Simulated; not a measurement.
## InP in Pm-3n

Space group Pm-3n (No. 223); a = 7.334 Å, b = 7.334 Å, c = 7.334 Å, α = 90.00°, β = 90.00°, γ = 90.00°

```csv
atom,site,symmetry,x,y,z
In,6c,-4m.2,0.0000,0.5000,0.2500
P,6d,-4m.2,0.0000,0.2500,0.5000
```

### Question
Decompose the zone-centre vibrations into irreducible representations and say which are IR or Raman active.

### Answer
Point group m-3m, 12 atoms in the primitive cell, 36 modes. Γ = 2A2g + 2Eg + 2T1g + 2T2g + 4T1u + 2T2u. Acoustic: T1u. IR active: 3T1u. Raman active: 2Eg + 2T2g. Silent: 2A2g + 2T1g + 2T2u. (Labels as in phonopy's character tables, standard setting.)

Cell and atoms are relaxed ones (PBE, not spin-polarised, no dispersion term). This is a model phase: the elements were set into a structure type, and it need not exist. By spglib and pymatgen, symprec 0.01 Å.
